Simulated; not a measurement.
**TiTe$_{2}$, first-principles data**

TiTe$_{2}$:
Space group Fm-3m (No. 225); a = 6.8835 Å, b = 6.8835 Å, c = 6.8835 Å, α = 90.00°, β = 90.00°, γ = 90.00°

```
atom  site  symmetry       x       y       z
----  ----  --------  ------  ------  ------
Ti      4a      m-3m  0.0000  0.0000  0.0000
Te      8c      -43m  0.2500  0.2500  0.2500
```
(The calculation used a cell of 3 atoms; values per cell refer to that cell.)

Space group Fm-3m (No. 225), fluorite or antifluorite type; conventional cell a = 6.884 Å, b = 6.884 Å, c = 6.884 Å, α = 90.00°, β = 90.00°, γ = 90.00°.

Method: PBE (plane waves, PAW). Structure relaxed to zero pressure with the same functional. Other levels are named where they apply.

**Cell and energy**

```yaml
volume_per_atom: 27.18 Å³
density: 6.17 g/cm³
Formation energy from the elements (no fitted shifts): -0.31 eV/atom
```

**Electronic structure**

```yaml
electronic_character: metallic (no gap)
Density of states at the Fermi level: 2.5 states/eV per atom (mean over ±0.08 eV)
```

**Mechanics**

```yaml
Bulk modulus (Birch–Murnaghan fit): 62.1 GPa
Pressure derivative B′: 4.8
```

A made-up cell: these elements were put on the sites of a structure type; neither database checked (COD, Materials Project) lists it. COD files the formula under space group No. 164, so this cell is another polymorph or a model. Whether it is the stable phase at ambient conditions was not checked. The PBE relaxation kept the symmetry of its start; whether a distortion lowers the energy is not shown. The run is not spin-polarised. The references are the lowest solids computed at this level, not always the standard phases. Spin–orbit coupling is left out wherever it is not named.

Potentials: the later of the program's two PAW sets.
